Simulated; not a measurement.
VAs₄Si₂:
```
CELL_PARAMETERS angstrom
      3.64245     0.00000     0.00000
     -1.82123     3.15446     0.00000
      0.00000     0.00000    46.00000
ATOMIC_POSITIONS crystal
  As 0.33333 0.66667 0.39341
  Si 0.66667 0.33333 0.41748
  As 0.66667 0.33333 0.46878
  V  0.00000 0.00000 0.50000
  As 0.66667 0.33333 0.53122
  Si 0.66667 0.33333 0.58252
  As 0.33333 0.66667 0.60659
```
The run is spin-polarised; directions of the spins, atom by atom: 0 0 0 ↑ 0 0 0.
The layer is periodic in x and y and isolated along z.

Relaxed with PBE.

Task: All from plane-wave PAW PBE, unless another level is named. Give the hole effective mass, in the valley at K.

Result: 0.45 mₑ.

Task: What about the electron effective mass, in the valley at K?

Result: 0.46 mₑ.

Task: What about the electron affinity (Kohn–Sham)?

Result: 4.78 eV.

Space group P-6m2 (MA2Z4 (prismatic core, outer Z over the empty site)-type). The layer was typed in or built on a layer type; whether it exists free-standing was not checked. The PBE relaxation kept the symmetry of its start; its stability against distortions is not shown here. Magnetic state: ferromagnetic, chosen from 2 collinear starts compared on coarse meshes (ties went to the first, and starts can fall back to one state), not a proven ground state. Scalar-relativistic: spin–orbit coupling is off unless named, which matters more the heavier the elements.

Potentials: the later of the program's two PAW sets.

Edges and masses are those of Kohn–Sham bands, whose gap is no quasiparticle gap.
